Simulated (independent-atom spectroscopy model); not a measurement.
# Angle-resolved photoemission from 1.1 nm SrTiO₃ on SiO₂

Model calculation of the angle-resolved photoelectron peak ratio of a uniform film on a substrate, with effective attenuation lengths from TPP-2M inelastic mean free paths (nominal band gaps) corrected for elastic scattering by the single-scattering albedo, Dirac-Hartree-Slater cross sections, magic-angle geometry in the dipole approximation. Angles are from the surface normal. Film SrTiO₃ (4.58 g/cm³) on SiO₂ (2.2 g/cm³), photon energy 9251.7 eV, peaks Ti 1s (film) and Si 1s (substrate).

Attenuation lengths: 6.09 nm for the film peak in the film, 9.86 nm for the substrate peak in the film and 15.2 nm in the substrate.

The ratio is R = R∞·[1 − exp(−d/(L_f cos θ))]/exp(−d/(L_s cos θ)), with L_f and L_s the first two lengths and R∞ = 1.472 the ratio of the bulk signals, which holds the third.

```tsv
emission angle (°)	film/substrate ratio
0	0.272
10	0.276
20	0.290
30	0.315
40	0.357
45	0.388
50	0.429
55	0.483
```
